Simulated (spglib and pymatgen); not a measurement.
Space group Fm-3m (No. 225); a = 5.705 Å, b = 5.705 Å, c = 5.705 Å, α = 90.00°, β = 90.00°, γ = 90.00°

```csv
atom,site,symmetry,x,y,z
Ca,4a,m-3m,0.0000,0.0000,0.0000
S,4b,m-3m,0.5000,0.5000,0.5000
```

Question: Do the factor-group analysis of the Γ-point phonons.

Answer: Point group m-3m, 2 atoms in the primitive cell, 6 modes. Γ = 2T1u. Acoustic: T1u. IR active: T1u. Raman active: none. Silent: none. (Labels as in phonopy's character tables, standard setting.)

Structure: Materials Project mp-1672, relaxed with DFT. Analysis: spglib and pymatgen, 0.01 Å.
